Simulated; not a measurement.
TiAs₄Ge₂:
```yaml
crystal:
  lattice:
    - [3.79227, 0.00000, 0.00000]
    - [-1.89613, 3.28420, 0.00000]
    - [0.00000, 0.00000, 46.00000]
  atoms:
    - { symbol: As, position: [0.33333, 0.66667, 0.39186] }
    - { symbol: Ge, position: [0.66667, 0.33333, 0.41656] }
    - { symbol: As, position: [0.66667, 0.33333, 0.46938] }
    - { symbol: Ti, position: [0.00000, 0.00000, 0.50000] }
    - { symbol: As, position: [0.33333, 0.66667, 0.53062] }
    - { symbol: Ge, position: [0.33333, 0.66667, 0.58344] }
    - { symbol: As, position: [0.66667, 0.33333, 0.60814] }
```
The layer is periodic in x and y and isolated along z.

Relaxed with PBE.

Problem. All from PBE (plane waves, PAW), unless another level is named. Give the highest zone-centre frequency.

Solution. 8.92 THz.

Problem. And the dynamical stability at Γ?

Solution. no clearly imaginary mode.

Space group P-3m1 (MA2Z4 (octahedral core, outer Z over the far inner Z)-type). The layer was typed in or built on a layer type; whether it exists free-standing was not checked. The cell was relaxed with PBE under the symmetry of its start. The run is not spin-polarised. As this level gives no gap, phonon frequencies hold no LO–TO term and depend on the k-mesh and smearing (Fermi–Dirac, 0.1 eV here).

Potentials: the later of the program's two PAW sets.
